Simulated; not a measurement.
CsICl2 (space group R-3m)

```xyz
4
Lattice="3.1080 1.7944 4.1100 -3.1080 1.7944 4.1100 0.0000 -3.5888 4.1100" Properties=species:S:1:pos:R:3 pbc="T T T"
Cs     0.0000     0.0000     0.0000
I      0.0000     0.0000     6.1649
Cl     0.0000     0.0000     8.7072
Cl     0.0000     0.0000     3.6227
```

This relaxed cell (volume V₀) is scaled evenly in all directions, its shape held. The atoms relax within the cell's symmetry.

All values below come from PBEsol (plane waves to 420 eV, PAW, scalar-relativistic). k mesh 7×7×7 (Γ-centred), Fermi-Dirac smearing 0.05 eV. The energy includes the smearing's −TS. Stress and pressure are positive under compression. With the shape held, the modulus is that of even scaling; a crystal free to change shape is softer. CsICl2 was relaxed with its symmetry unable to fall. Spin-orbit coupling is left out, though I is heavy. ΔE is measured from the relaxed starting cell.

```json
[
 {"V (Å³/atom)": "30.944", "ΔE (meV/atom)": "16.6"},
 {"V (Å³/atom)": "31.517", "ΔE (meV/atom)": "11.0"},
 {"V (Å³/atom)": "32.090", "ΔE (meV/atom)": "6.7"},
 {"V (Å³/atom)": "32.663", "ΔE (meV/atom)": "3.6"},
 {"V (Å³/atom)": "33.236", "ΔE (meV/atom)": "1.5"},
 {"V (Å³/atom)": "33.809", "ΔE (meV/atom)": "0.4"},
 {"V (Å³/atom)": "34.382", "ΔE (meV/atom)": "0.0"},
 {"V (Å³/atom)": "34.955", "ΔE (meV/atom)": "0.3"},
 {"V (Å³/atom)": "35.528", "ΔE (meV/atom)": "1.3"},
 {"V (Å³/atom)": "36.101", "ΔE (meV/atom)": "2.8"},
 {"V (Å³/atom)": "36.674", "ΔE (meV/atom)": "4.7"},
 {"V (Å³/atom)": "37.247", "ΔE (meV/atom)": "7.1"},
 {"V (Å³/atom)": "37.820", "ΔE (meV/atom)": "withheld"}
]
```

### Question
Fit a third-order Birch-Murnaghan form (E₀, V₀, B₀, B₀′ free) to the given rows and predict ΔE at V = 37.820.

### Answer
Least squares on the 12 given rows: ΔE = E₀ + (9V₀B₀/16)·y²·[2 + (B₀′ − 4)y], y = (V₀/V)^(2/3) − 1, with V₀ = 34.380 Å³/atom, B₀ = 11.76 GPa (160.2 GPa = 1 eV/Å³; the term in eV is multiplied by 1000), B₀′ = 6.92, E₀ = 0.00 meV/atom; root-mean-square residual 0.02 meV/atom. At 37.820 the fit gives 9.8 meV/atom; the calculation gives 9.8 meV/atom, the same to the digits shown. For the pressure the fit gives -0.80 GPa against the computed -0.80 GPa.

(A scan under strain: stresses follow from slopes of the energy per volume, elastic moduli from its curvatures.)
